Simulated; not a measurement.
HBr in a hypothetical, symmetry-held crystal of chains, with each H midway between two Br (not the molecular solid):
```xyz
2
Lattice="-2.6029 2.6029 1.6672 2.6029 -2.6029 1.6672 2.6029 2.6029 -1.6672" Properties=species:S:1:pos:R:3 pbc="T T T"
H      0.0000     0.0000     0.0000
Br     0.0000     0.0000     1.6672
```

Relaxed with r²SCAN+D4. Special points in fractions of this cell's reciprocal vectors: Γ (0.000, 0.000, 0.000); X (0.000, 0.000, 0.500); M (-0.500, 0.500, 0.500); Z (0.353, 0.353, -0.353); Z0 (-0.353, 0.647, 0.353); P (0.250, 0.250, 0.250); N (0.000, 0.500, 0.000).

**Question.** List the band energies nearest the valence-band maximum at these points for the unnamed program at the r²SCAN+D4 with spin–orbit coupling level (PAW).

**Answer.** In eV from the valence-band maximum; about four levels below and three above (degenerate sets whole), none deeper than 8.9 eV; points with the same levels are listed once.

```json
[
 {"k": "Γ", "below": "-0.22 -0.22 -0.21 -0.21", "above": "1.86 1.86 6.57 6.57"},
 {"k": "X", "below": "-0.62 -0.62 -0.12 -0.12", "above": "1.67 1.67 9.58 9.58"},
 {"k": "M", "below": "-1.66 -1.66 -0.69 -0.69", "above": "1.45 1.45 7.52 7.52"},
 {"k": "Z", "below": "-1.30 -1.30 -1.00 -1.00", "above": "8.69 8.69 9.09 9.09"},
 {"k": "P", "below": "-0.72 -0.72 -0.40 -0.40", "above": "9.05 9.05 9.09 9.09"},
 {"k": "N", "below": "-0.61 -0.61 -0.25 -0.25", "above": "7.83 7.83 8.94 8.94"}
]
```

Space group I4/mmm. The workflow started from an entry of the Crystallography Open Database (COD); the relaxed space group is not among those it files for this formula. COD files the formula under space group No. 36, 69, 225. The cell was relaxed with r²SCAN+D4 under the symmetry of its start; whether a distortion lowers the energy is not shown. The substance is a gas or liquid at ambient conditions.

Potentials: the later of the program's two PAW sets.
